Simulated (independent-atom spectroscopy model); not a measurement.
# X-ray fluorescence of BaBAsO₅

Material: BaBAsO₅, density 4.373 g/cm³ (from a DFT-relaxed cell). Calculated with the Sherman equation for a thick sample under monochromatic light: primary fluorescence only, ideal detector. Only a fixed set of main lines is modelled (Kα, Kβ; from Sc Lℓ, Lη, Lα, Lβ1-4,6,15, Lγ1-3; from Gd Mα and Mβ, which are rough), and Siegbahn partners within 80 eV are merged at their weighted mean. Lines under 1 keV or 0.3 % are left out.

Input settings:

```yaml
task: "xrf"
elements: ["Ba", "B", "As", "O"]
counts: [1, 1, 1, 5]
density: 4.373   # g/cm^3
photon_energy: 15.0   # keV
incidence_angle: 30   # deg
take_off_angle: 60   # deg
```

Conditions: 15 keV photons, incidence 30°, take-off 60° from the surface.

| energy (keV) | assignment | relative intensity | depth (μm) |
| --- | --- | --- | --- |
| 4.465 | Ba Lα1,2 | 4.8 | 5.7 |
| 4.827 | Ba Lβ1 | 3.2 | 6.6 |
| 4.897 | Ba Lβ3,4 | 1.7 | 6.8 |
| 5.157 | Ba Lβ2,15 | 0.98 | 7.4 |
| 5.531 | Ba Lγ1 | 0.39 | 5.0 |
| 10.532 | As Kα1,2 | 100.0 | 11 |
| 11.724 | As Kβ1,3 | 16.6 | 13 |
| 11.864 | As Kβ2 | 0.62 | 13 |

The depth is the 1/e sampling depth of each line in this geometry.

Q: How do the shares of the listed intensity compare with the atomic fractions?

A: As: 91.4 % of the intensity, 12.5 % of the atoms; Ba: 8.6 % of the intensity, 12.5 % of the atoms. Excitation, fluorescence yield and absorption in the matrix differ from line to line. No peak is listed for B, O (not excited, outside the range or under the cut).
